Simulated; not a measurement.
Method: PBE, scalar-relativistic; no spin polarisation; PAW, 600 eV, 10×10×4 k-mesh, Gaussian smearing of 0.05 eV; PAW files: the program's generated set soft_2.

A crystal of composition XSe, relaxed at this level of theory, gives this pattern between 10° and 80°.

Cu Kα1 powder pattern (kinematic, no thermal factors).
```
2θ (°)  relative intensity
 21.96                  12
 23.91                  51
 26.36                  13
 32.69                 100
 41.33                   4
 42.05                  34
 44.78                   9
 47.93                  11
 48.95                   8
 50.31                   2
 51.39                  14
 54.25                  25
 60.43                   1
 62.56                   1
 63.10                  21
 66.46                   7
 67.59                   2
 68.50                   6
 70.93                  23
 74.85                  10
 76.34                   1
 76.84                   6
```

Which lattice and cell does the pattern come from?

Hexagonal, space group P6_3/mmc (No. 194), a = 4.294 Å, b = 4.294 Å, c = 8.089 Å, α = 90.00°, β = 90.00°, γ = 120.00°. The line positions fix the lattice at most, not the space group, and lines under 1 % of the strongest aren't listed; this is the group of the computed cell.

The calculation on XSe, where X is one element, gave:

| Quantity | Value |
| --- | --- |
| Band gap | zero (metallic) |
| Density of states at the Fermi level | 0.81 states/(eV·atom) |
| Bader charges | X 1.49; Se -1.49 e |
| f electrons (orthogonalised atomic orbitals) | X 0.43 |
| Formation energy from the elements (0 K, uncorrected) | -1.72 eV/atom |
| Bulk modulus (Birch–Murnaghan) | 57 GPa |
| Pressure derivative B0′ | 4.5 |

Sites: X on 2a, Se on 2c.

Which element is X?
A. Fr
B. Ra
C. Ac
D. Pa

C. X is Ac, so the compound is AcSe.

The start was a prototype's sites filled with these elements, not a measured cell.

For elements this heavy, spin–orbit coupling would shift levels and gaps; it isn't included here.

Wall time of the runs with 4 atoms in the input, where recorded: PBE fixed-volume relaxation (7 runs), 31 to 59 s each; PBE single point, 84 s. They ran on 2 threads of Arm Neoverse V2. Launch command: `dft run input.yaml --threads 2 --pin off --max-ram 3072MiB --backend cpu --events-out ev --progress --plain --runs-dir out`. The times give a sense of scale, and aren't a controlled comparison. The hosts were shared, so the times are rough. The program was a development build.
